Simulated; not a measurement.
Problem. C in space group R-3m (No. 166; C on 18f, C on 18f) is relaxed with the unnamed program at the r²SCAN+D4 level (PAW). What lattice parameters of the conventional cell result?

Solution. a = 6.845 Å, c = 10.054 Å.

Problem. Give the free coordinates with the occupied sites.

Solution. In one choice of origin and axes:

```tsv
atom	site	symmetry	x	y	z
C	18f	.2	0.0000	0.2068	0.0000
C	18f	.2	0.0000	0.4114	0.0000
```

Problem. Is it a metal or does it have a gap at this level?

Solution. No gap at this level.

The start of the workflow was typed in or built on a structure type; the Crystallography Open Database files this formula in space group No. 166, but the cells were not matched. It is not the phase usual at ambient conditions (space group No. 194, 227). The r²SCAN+D4 relaxation kept the symmetry of its start; its stability against distortions is not shown here.

Potentials: the later of the program's two PAW sets.
